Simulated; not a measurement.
Consider the following.

SrCo2Ge2:
```xyz
5
Lattice="-1.9928 1.9928 5.4957 1.9928 -1.9928 5.4957 1.9928 1.9928 -5.4957" Properties=species:S:1:pos:R:3 pbc="T T T"
Sr     0.0000     0.0000     0.0000
Co     0.0000     1.9928     2.7478
Co     1.9928     0.0000     2.7478
Ge     0.0000     0.0000     7.0679
Ge     0.0000     0.0000     3.9234
```

This is the r²SCAN-relaxed structure.

Task: All from plane-wave PAW r²SCAN, unless another level is named. Predict the electronic character.

Result: metallic (no gap).

Task: Give the formation energy from the elements (no fitted shifts).

Result: -0.35 eV/atom.

Task: Predict the density of states at the Fermi level.

Result: 0.32 states/eV per atom (mean over ±0.08 eV).

Space group I4/mmm. The first step of the workflow began from a Materials Project structure, measured or hypothetical; the Crystallography Open Database copy checked does not list it. Its standing as an ambient phase is unchecked. Symmetry was held in the r²SCAN relaxation; whether a distortion lowers the energy is not shown. No spin polarisation was allowed. The references are the lowest solids computed at this level, not always the standard phases. Spin–orbit coupling is left out wherever it is not named.

Potentials: the later of the program's two PAW sets.
